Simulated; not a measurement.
Relaxed-ion elastic tensor of EuO (rock salt, Fm-3m) in GPa (Voigt order), plane-wave PAW PBEsol; density 9.10 g/cm³, 15.33 Å³ per atom.

```
 240  47.4  47.4   0.0   0.0   0.0
47.4   240  47.4   0.0   0.0   0.0
47.4  47.4   240   0.0   0.0   0.0
 0.0   0.0   0.0  59.6   0.0   0.0
 0.0   0.0   0.0   0.0  59.6   0.0
 0.0   0.0   0.0   0.0   0.0  59.6
```

Question: Is the crystal mechanically stable?

Answer: Yes: the smallest eigenvalue of C is 59.6 GPa.

Question: Work out the Voigt, Reuss and Hill averages.

Answer: K_V = 112, K_R = 112, K_H = 112; G_V = 74.3, G_R = 70.4, G_H = 72.3 GPa.

Question: Give Young's modulus, Poisson's ratio, Pugh's ratio and the universal anisotropy index.

Answer: E = 9KG/(3K + G) = 178 GPa; ν = 0.23; K/G = 1.54 (brittle by the Pugh limit of 1.75); A_U = 5G_V/G_R + K_V/K_R − 6 = 0.28.

Question: Estimate the sound speeds and the Debye temperature.

Answer: v_l = √((K + 4G/3)/ρ) = 4780 m/s, v_t = √(G/ρ) = 2820 m/s, mean 3120 m/s; Θ = (h/k)(3n/4πV)^(1/3) v_m = 374 K.

The cell was relaxed with PBEsol under the symmetry of its start. The final state is ferromagnetic, chosen from 4 collinear starts compared on coarse meshes (ties went to the first, and starts can fall back to one state), not a proven ground state. Textbook magnetic order: ferromagnetic. Caveat: open 4f shells can settle in a state that is not the lowest. No Hubbard U is applied, and the run ends metallic, whereas real EuO is a ferromagnetic semiconductor: the elastic constants and all values derived from them belong to this wrongly metallic state. As this level gives no gap, shear constants depend on the k-mesh and smearing (Fermi–Dirac, 0.1 eV here). Scalar-relativistic: spin–orbit coupling is off unless named, which matters more the heavier the elements.

Potentials: the later of the program's two PAW sets.
